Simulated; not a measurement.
Q: TeO₂ in space group P2_12_12_1 (No. 19; Te on 4a, O on 4a, O on 4a) is relaxed with DFT-r²SCAN with PAW potentials. What lattice parameters of the conventional cell result?

A: a = 4.434 Å, b = 4.884 Å, c = 8.782 Å.

Q: Give the free coordinates with the occupied sites.

A: In one choice of origin and axes:

```
atom  site  symmetry       x       y       z
----  ----  --------  ------  ------  ------
Te      4a         1  0.3814  0.0324  0.6025
O       4a         1  0.2739  0.3568  0.4601
O       4a         1  0.1707  0.7532  0.2751
```

Q: Is it a metal or does it have a gap at this level?

A: A gap of 3.50 eV, indirect.

The workflow started from a Materials Project entry (that database holds measured and hypothetical structures alike); the Crystallography Open Database files this formula in space group No. 19, but the cells were not matched. Whether it is the stable phase at ambient conditions was not checked. The r²SCAN relaxation kept the symmetry of its start; its stability against distortions is not shown here. Scalar-relativistic: spin–orbit coupling is off unless named, which matters more the heavier the elements.

Potentials: the earlier of the program's two PAW sets.
